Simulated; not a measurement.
N:
```xyz
4
Lattice="3.7955 0.0000 0.0000 -1.8977 3.2870 0.0000 0.0000 0.0000 7.5029" Properties=species:S:1:pos:R:3 pbc="T T T"
N      0.0000     2.1913     2.4268
N      1.8977     1.0957     5.0761
N      1.8977     1.0957     6.1782
N      0.0000     2.1913     1.3247
```

Relaxed with PBE+D3(BJ). Special points in fractions of this cell's reciprocal vectors: Γ (0.000, 0.000, 0.000); M (0.500, 0.000, 0.000); K (0.333, 0.333, 0.000); A (0.000, 0.000, 0.500); L (0.500, 0.000, 0.500); H (0.333, 0.333, 0.500).

Problem. List the band energies nearest the valence-band maximum at these points for plane-wave PAW PBE+D3(BJ).

Solution. In eV from the valence-band maximum; about four levels below and three above (degenerate sets whole), none deeper than 8.9 eV; points with the same levels are listed once.

| k | below | above |
|---|---|---|
| Γ | -1.44 -1.44 -1.08 0.00 | 8.17 8.17 8.48 8.48 |
| M | -1.64 -1.53 -0.43 -0.10 | 7.12 7.76 7.85 |
| K | -1.86 -1.86 -1.76 -0.22 -0.22 | 7.20 7.73 7.73 |
| A | -1.47 -1.47 -1.47 -1.47 -0.49 -0.49 | 8.32 8.32 8.32 8.32 |
| L | -1.58 -1.58 -0.29 -0.29 | 7.45 7.45 8.15 8.15 |
| H | -1.82 -1.82 -0.26 -0.26 | 7.67 7.67 7.77 7.77 |

Space group P6_3/mmc. The first step of the workflow began from a Materials Project structure, measured or hypothetical; the Crystallography Open Database copy checked does not list it. It is not the usual solid phase (space group No. 205). The PBE+D3(BJ) relaxation kept the symmetry of its start. At this level the phase is mechanically unstable. The substance is a gas or liquid at ambient conditions.

Potentials: the later of the program's two PAW sets.
